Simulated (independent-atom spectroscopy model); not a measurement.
**X-ray reflectivity of Au / GaAs**

Model calculation of the specular X-ray reflectivity by Parratt recursion with Névot-Croce roughness and Henke factors; no beam divergence or background; θ is the grazing angle of incidence, not 2θ. Photon energy 8047.8 eV; layers from the top.

| layer | density (g/cm³) | thickness (nm) | roughness of its top (nm) |
| --- | --- | --- | --- |
| Au | 16.46 | 8.39 | 0.62 |
| GaAs | 5.32 | substrate | 0.97 |

| θ (°) | log₁₀ R |
| --- | --- |
| 0.1 | -0.02 |
| 0.15 | -0.03 |
| 0.2 | -0.04 |
| 0.25 | -0.05 |
| 0.3 | -0.07 |
| 0.35 | -0.10 |
| 0.4 | -0.15 |
| 0.45 | -0.21 |
| 0.5 | -0.33 |
| 0.55 | -0.51 |
| 0.6 | -0.81 |
| 0.65 | -1.26 |
| 0.7 | -1.85 |
| 0.75 | -2.21 |
| 0.8 | -2.06 |
| 0.85 | -1.96 |
| 0.9 | -1.99 |
| 0.95 | -2.11 |
| 1 | -2.31 |
| 1.05 | -2.58 |
| 1.1 | -2.91 |
| 1.15 | -3.19 |
| 1.2 | -3.30 |
| 1.25 | -3.26 |
| 1.3 | -3.23 |
| 1.35 | -3.25 |
| 1.4 | -3.33 |
| 1.45 | -3.46 |
| 1.5 | -3.64 |
| 1.55 | -3.84 |
| 1.6 | -4.04 |
| 1.65 | -4.19 |
| 1.7 | -4.28 |
| 1.75 | -4.33 |
| 1.8 | -4.38 |
| 1.85 | -4.45 |
| 1.9 | -4.54 |
| 1.95 | -4.67 |
| 2 | -4.81 |
| 2.05 | -4.96 |
| 2.1 | -5.10 |
| 2.15 | -5.22 |
| 2.2 | -5.33 |
| 2.25 | -5.43 |
| 2.3 | -5.53 |
| 2.35 | -5.63 |
| 2.4 | -5.74 |
| 2.45 | -5.86 |
| 2.5 | -5.99 |
| 2.55 | -6.12 |

The reflectivity stays below one half from 0.5° on. Away from its ends the grid shows 2 minima deeper than 0.02 in log₁₀ R, and log₁₀ R is -6.1 at 2.55°.
